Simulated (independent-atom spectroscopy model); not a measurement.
ThB₂Ru₃: X-ray fluorescence

Material: ThB₂Ru₃, density 11.381 g/cm³ (from a cell in the Crystallography Open Database). Calculated with the Sherman equation for a thick sample under monochromatic light: primary fluorescence only, ideal detector. Only a fixed set of main lines is modelled (Kα, Kβ; from Sc Lℓ, Lη, Lα, Lβ1-4,6,15, Lγ1-3; from Gd Mα and Mβ, which are rough), and Siegbahn partners within 80 eV are merged at their weighted mean. Lines under 1 keV or 0.3 % are left out.

Conditions: 17.479 keV photons, incidence 60°, take-off 40° from the surface.

| energy (keV) | assignment | relative intensity | depth (μm) |
| --- | --- | --- | --- |
| 2.558 | Ru Lα1,2 | 0.42 | 0.71 |
| 2.996 | Th Mα1,2 | 1.3 | 0.40 |
| 3.147 | Th Mβ | 0.59 | 0.45 |
| 11.118 | Th Lℓ | 5.1 | 4.3 |
| 12.809 | Th Lα2 | 11.2 | 5.5 |
| 12.968 | Th Lα1 | 100.0 | 5.6 |
| 14.970 | Th Lβ6 | 2.1 | 6.9 |
| 15.619 | Th Lβ2,15 | 30.0 | 7.3 |

The depth is the 1/e sampling depth of each line in this geometry.

Problem. How do the shares of the listed intensity compare with the atomic fractions?

Solution. Th: 99.7 % of the intensity, 16.7 % of the atoms; Ru: 0.3 % of the intensity, 50.0 % of the atoms. Excitation, fluorescence yield and absorption in the matrix differ from line to line. No peak is listed for B (not excited, outside the range or under the cut).
